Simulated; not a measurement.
In2O3:
Space group R-3c, hexagonal axes (No. 167); a = b = 5.512 Å, c = 14.537 Å, α = β = 90.00°, γ = 120.00°

| atom | site | symmetry | x | y | z |
|---|---|---|---|---|---|
| In | 12c | 3. | 0.0000 | 0.0000 | 0.1425 |
| O | 18e | .2 | 0.2959 | 0.2959 | 0.7500 |
(The calculation used a cell of 10 atoms; values per cell refer to that cell.)

Relaxed at zero pressure with PBEsol (plane waves, PAW).

Task: The volume is lowered by 9 % and shape and atoms relax at that volume. What pressure results, and how do the axes share the change?

Result: 18.3 GPa; a -1.9 %, b -1.9 %, c -5.4 %; the energy rises by 61 meV/atom.

Task: The gap sampled on the k-mesh is 1.12 eV before. And after?

Result: 1.63 eV.

Task: Give the new structure.

Result: 
Space group R-3c, hexagonal axes (No. 167); a = b = 5.4065 Å, c = 13.7518 Å, α = β = 90.00°, γ = 120.00°

```tsv
atom	site	symmetry	x	y	z
In	12c	3.	0.0000	0.0000	0.1391
O	18e	.2	0.2935	0.2935	0.7500
```

The phase is kept; no other phase was compared at this pressure.

The workflow started from a Materials Project entry (that database holds measured and hypothetical structures alike); the Crystallography Open Database files this formula in space group No. 167, but the cells were not matched. It is not the phase usual at ambient conditions (space group No. 206). The cell was relaxed with PBEsol under the symmetry of its start; whether a distortion lowers the energy is not shown. Spin–orbit coupling is left out wherever it is not named.

Potentials: the later of the program's two PAW sets.
